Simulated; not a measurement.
K2O:
```
CELL_PARAMETERS angstrom
      0.00000     3.23904     3.23904
      3.23904     0.00000     3.23904
      3.23904     3.23904     0.00000
ATOMIC_POSITIONS crystal
  K  0.25000 0.25000 0.25000
  K  0.75000 0.75000 0.75000
  O  0.00000 0.00000 0.00000
```

Relaxed with PBE.

Task: Map the valence electron density (e/Å³), cut off at 2 on the plane through (0.250, 0.250, 0.250) spanned by u = [1, 0, 0] and v = [-1, 1, 1] in lattice vectors, from the unnamed program at the PBE level (PAW).

Result: x is the fraction of u, y of v (the angle between them is 90°; rows are the nearest grid lines); atoms in the plane: K at (0.00, 0.00), K at (0.00, 0.50), O at (0.50, 0.75).
```
|999952000000000000259999|
|999951000000000000159999|
|997420000011110000024799|
|543210001123321100012345|
|000000013799997310000000|
|000000125999999521000000|
|000000125999999521000000|
|000000013799997310000000|
|211000012368863210000112|
|997420000011110000024799|
|999731000000000000137999|
|999951000000000000159999|
|999951000000000000159999|
|999831000000000000138999|
|998420000000000000024899|
|211000000000000000000112|
|000000000000000000000000|
|000000000000000000000000|
|000000000000000000000000|
|000000000000000000000000|
|543210000000000000012345|
|998420000000000000024899|
|999951000000000000159999|
|999952000000000000259999|
```
Scale: ten equal steps from 0.006 (start of '0') to 2.00 (end of '9'), in the order '0123456789'; x runs from 0.000 to 1.00, y from 0.000 (bottom) to 1.00 (top).

The density is the valence pseudo-density with augmentation charge, so density and ELF within about 1 Å of a nucleus are not all-electron values.

Space group Fm-3m (anti-fluorite). Symmetry was held in the PBE relaxation; phonons on a q-mesh show no instability.

Potentials: the later of the program's two PAW sets.
